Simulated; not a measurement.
MgO:
```xyz
2
Lattice="2.6234 0.0000 0.0000 0.0000 2.6234 0.0000 0.0000 0.0000 2.6234" Properties=species:S:1:pos:R:3 pbc="T T T"
Mg     0.0000     0.0000     0.0000
O      1.3117     1.3117     1.3117
```

Relaxed with r²SCAN in a plane-wave PAW code.

Space group Pm-3m (CsCl type). This is a known high-pressure phase of the composition, computed here at zero pressure and temperature. Symmetry was held in the r²SCAN relaxation. At this level the phase is mechanically unstable.

Potentials: the later of the program's two PAW sets.
